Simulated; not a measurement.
An input:

Input:
```yaml
crystal:
  lattice:
    - [5.9040406901, 0.0, 0.0]
    - [0.0, 3.564300278, 0.0]
    - [0.0, 0.0, 6.9525908459]
  atoms:
    - { symbol: Ca, position: [0.2505140378, 0.25, 0.8916386354] }
    - { symbol: Ca, position: [0.7494859622, 0.75, 0.1083613646] }
    - { symbol: Ca, position: [0.2494859622, 0.75, 0.3916386354] }
    - { symbol: Ca, position: [0.7505140378, 0.25, 0.6083613646] }
    - { symbol: F, position: [0.4816902866, 0.25, 0.1627196049] }
    - { symbol: F, position: [0.5183097134, 0.75, 0.8372803951] }
    - { symbol: F, position: [0.0183097134, 0.75, 0.6627196049] }
    - { symbol: F, position: [0.9816902866, 0.25, 0.3372803951] }
    - { symbol: F, position: [0.6420505503, 0.75, 0.4243049631] }
    - { symbol: F, position: [0.3579494497, 0.25, 0.5756950369] }
    - { symbol: F, position: [0.8579494497, 0.25, 0.9243049631] }
    - { symbol: F, position: [0.1420505503, 0.75, 0.0756950369] }
kpoints:
  mp_grid: { grid: [5, 8, 4] }
  band_path:
    path:
      - [[0.0, 0.0, 0.0], [0.5, 0.0, 0.0], [0.5, 0.5, 0.0], [0.0, 0.5, 0.0], [0.0, 0.0, 0.0], [0.0, 0.0, 0.5], [0.5, 0.0, 0.5], [0.5, 0.5, 0.5], [0.0, 0.5, 0.5], [0.0, 0.0, 0.5]]  # Γ-X-S-Y-Γ-Z-U-R-T-Z
      - [[0.5, 0.0, 0.0], [0.5, 0.0, 0.5]]  # X-U
      - [[0.0, 0.5, 0.0], [0.0, 0.5, 0.5]]  # Y-T
      - [[0.5, 0.5, 0.0], [0.5, 0.5, 0.5]]  # S-R
      - [VBM, CBM]
    npoints: 9
basis: { xc_grid: 2 }
hamiltonian:
  xc: pbesol
  pseudopotentials: { kind: paw }
scf:
  n_extra_bands: 24
  convergence: { dr2_threshold: 0.0000000001 }
  occupations: { method: fixed }
checkpoint: { write: static.run }
output:
  forces: true
  stress: true
  eigenvalues: true
  cutoff_correction: 700 eV
  dos:
    e_range: [-15.0, 12.0]
    de: 0.05
    nscf_kmesh: { grid: [7, 12, 6] }
    projected: { site_lists: { cell: [Ca, F] } }
```

### Question
How many symmetry operations and irreducible k-points will the run report?

### Answer
8 operations, 45 of 160 k-points.

### Question
With a cutoff of 420 eV, how many plane waves at Γ?

### Answer
2855.

It took around 3 core-minutes (rough) on shared server cores.

Space group Pnma. The first step of the workflow began from a Materials Project structure, measured or hypothetical; the Crystallography Open Database copy checked does not list it. It is not the phase usual at ambient conditions (space group No. 225). The PBEsol relaxation kept the symmetry of its start; whether a distortion lowers the energy is not shown.

Potentials: the later of the program's two PAW sets.

The program is a plane-wave DFT code.
